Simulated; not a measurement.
Starting cell, HfSi2 (C49 type, space group Cmcm):

```
CELL_PARAMETERS angstrom
      1.84139    -7.29901     0.00000
      1.84139     7.29901     0.00000
      0.00000     0.00000     3.65821
ATOMIC_POSITIONS crystal
  Si 0.94568 0.05432 0.75000
  Si 0.05432 0.94568 0.25000
  Si 0.24976 0.75024 0.75000
  Si 0.75024 0.24976 0.25000
  Hf 0.60551 0.39449 0.75000
  Hf 0.39449 0.60551 0.25000
```

In this cell atom 2 (Si, nearest neighbour Si at 2.421 Å; its periodic images, 3.7 Å or more away, move with it) is moved by s towards the nearest neighbour, unit vector (0.000, 0.655, -0.756); all other atoms and the cell stay fixed.

All values below come from PBE (plane waves to 420 eV, PAW, scalar-relativistic). k mesh 11×11×10 (Γ-centred), Fermi-Dirac smearing 0.05 eV. E stands for the smeared free energy. With partly filled bands, energies and forces of such displacements shift with the k mesh and the smearing. HfSi2 is run without spin polarisation. HfSi2 was relaxed with its symmetry unable to fall. Relaxed HfSi2 has the space group of a phase filed in the COD or a table of measured cells, and wasn't matched to it further. Spin-orbit coupling is left out, though Hf is heavy. The zero of ΔE is the undisplaced structure. The last digit holds for this mesh only.

```
s (Å)   ΔE (meV/cell)
------  -------------
-0.730         2470.2
-0.584       withheld
-0.438          927.1
-0.292          423.5
-0.146          110.1
0.000             0.0
0.146           123.9
0.292           549.6
0.438          1408.6
0.584          2947.5
0.730          5586.3
```

### Question
Fit a polynomial form (powers 2, 3, 4) to the given rows and predict ΔE at s = -0.584.

### Answer
Least squares on the 10 given rows: ΔE = (5031)·s² + (3892)·s³ + (4696)·s⁴, in meV/cell with s in Å; root-mean-square residual 57.04 meV/cell. At -0.584 the fit gives 1486.9 meV/cell; the calculation gives 1611.8 meV/cell, so the interpolation is off by -124.9 (-7.7 %). The quadratic term alone would give 1715.9 meV/cell.

(For displaced atoms, the force is minus the slope of the energy, and its curvature is a force constant, which sets phonon frequencies.)
